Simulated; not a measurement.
TaTlP2O8:
```xyz
12
Lattice="5.1989 0.0000 0.0000 -2.5994 4.5024 0.0000 0.0000 0.0000 8.0455" Properties=species:S:1:pos:R:3 pbc="T T T"
Ta     0.0000     0.0000     0.0000
Tl     0.0000     0.0000     4.0228
P      0.0000     3.0016     1.7638
P      2.5994     1.5008     6.2817
O      2.5994     2.9267     6.8951
O      1.3646     0.7879     6.8951
O      3.8343     0.7879     6.8951
O      1.2348     3.7145     1.1504
O      0.0000     1.5757     1.1504
O     -1.2348     3.7145     1.1504
O      0.0000     3.0016     3.2400
O      2.5994     1.5008     4.8055
```

Relaxed with r²SCAN+D4.

Q: Give charges and volumes of the independent atoms from Bader basins, plane-wave PAW r²SCAN+D4.

A: 

| atom | Bader charge (e) | Bader volume (Å³) |
|---|---|---|
| Ta1 | +3.18 | 8.8 |
| Tl2 | +0.89 | 30.7 |
| P3 | +3.90 | 2.8 |
| O5 | -1.47 | 15.5 |
| O11 | -1.53 | 19.6 |

The basin volumes of all twelve atoms add up to less than the cell's 188.3 Å³; the remainder is assigned to no atom. Space group P-3m1. The workflow started from a Materials Project entry (that database holds measured and hypothetical structures alike); the Crystallography Open Database copy checked does not list it. Whether it is the stable phase at ambient conditions was not checked. Symmetry was held in the r²SCAN+D4 relaxation; whether a distortion lowers the energy is not shown. The run is not spin-polarised. Spin–orbit coupling is left out wherever it is not named.

Potentials: the later of the program's two PAW sets.
